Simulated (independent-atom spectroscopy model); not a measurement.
## X-ray reflectivity of ZrO₂ / Fe / LiF / Sn / GaN

Simulated: specular X-ray reflectivity by Parratt recursion with Névot-Croce roughness and Henke factors; no beam divergence or background; θ is the grazing angle of incidence, not 2θ. Photon energy 6930.3 eV; layers from the top.

| layer | density (g/cm³) | thickness (nm) | roughness of its top (nm) |
| --- | --- | --- | --- |
| ZrO₂ | 5.44 | 21.1 | 0.64 |
| Fe | 7.51 | 7.11 | 0.46 |
| LiF | 2.29 | 2.41 | 0.64 |
| Sn | 6.22 | 6.61 | 0.12 |
| GaN | 6.15 | substrate | 0.4 |

```
θ (°)  log₁₀ R
 0.08    -0.01
 0.11    -0.01
 0.14    -0.02
 0.17    -0.02
  0.2    -0.03
 0.23    -0.04
 0.26    -0.05
 0.29    -0.06
 0.32    -0.08
 0.35    -0.12
 0.38    -0.31
 0.41    -0.97
 0.44    -0.97
 0.47    -0.87
  0.5    -1.21
 0.53    -2.35
 0.56    -1.88
 0.59    -1.35
 0.62    -1.33
 0.65    -1.67
 0.68    -2.80
 0.71    -2.25
 0.74    -1.77
 0.77    -1.79
  0.8    -2.19
 0.83    -3.65
 0.86    -2.67
 0.89    -2.23
 0.92    -2.25
 0.95    -2.63
 0.98    -3.84
 1.01    -3.04
 1.04    -2.54
 1.07    -2.45
  1.1    -2.61
 1.13    -3.09
 1.16    -3.64
 1.19    -3.03
 1.22    -2.74
 1.25    -2.73
 1.28    -2.99
 1.31    -3.62
 1.34    -3.80
 1.37    -3.27
  1.4    -3.13
 1.43    -3.31
 1.46    -3.91
 1.49    -4.56
 1.52    -3.71
 1.55    -3.46
```

The reflectivity stays below one half from 0.38° on. Away from its ends the grid shows 8 minima deeper than 0.02 in log₁₀ R, and log₁₀ R is -3.5 at 1.55°.
